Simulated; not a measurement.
RbGdSe2:
Space group R-3m, hexagonal axes (No. 166); a = b = 4.2939 Å, c = 23.9610 Å, α = β = 90.00°, γ = 120.00°

| atom | site | symmetry | x | y | z |
|---|---|---|---|---|---|
| Se | 6c | 3m | 0.0000 | 0.0000 | 0.2321 |
| Gd | 3b | -3m | 0.0000 | 0.0000 | 0.5000 |
| Rb | 3a | -3m | 0.0000 | 0.0000 | 0.0000 |
(The calculation used a cell of 4 atoms; values per cell refer to that cell.)
The run is spin-polarised, with ferromagnetic order.

Relaxed at zero pressure with PBE (plane waves, PAW).

Problem. The volume is lowered by 3 % and shape and atoms relax at that volume. What pressure results, and how do the axes share the change?

Solution. 1.1 GPa; a -1.0 %, b -1.0 %, c -1.0 %; the energy rises by 3 meV/atom.

Problem. The gap sampled on the k-mesh is 1.28 eV before. And after?

Solution. 1.32 eV.

Problem. Give the new structure.

Solution. 
Space group R-3m, hexagonal axes (No. 166); a = b = 4.2513 Å, c = 23.7109 Å, α = β = 90.00°, γ = 120.00°

| atom | site | symmetry | x | y | z |
|---|---|---|---|---|---|
| Se | 6c | 3m | 0.0000 | 0.0000 | 0.2329 |
| Gd | 3b | -3m | 0.0000 | 0.0000 | 0.5000 |
| Rb | 3a | -3m | 0.0000 | 0.0000 | 0.0000 |

The phase is kept; no other phase was compared at this pressure.

The workflow started from an entry of the Crystallography Open Database (COD, 153 K). Its standing as an ambient phase is unchecked. The PBE relaxation kept the symmetry of its start; whether a distortion lowers the energy is not shown. Spin order of the final state: ferromagnetic, which is not the ground state: of 4 collinear orders compared on coarse meshes, two antiferromagnetic ones came out slightly lower in energy, with wider gaps of about 1.49 eV. Caveat: open 4f shells can settle in a state that is not the lowest. No Hubbard U is applied. Spin–orbit coupling is left out wherever it is not named.

Potentials: the later of the program's two PAW sets.
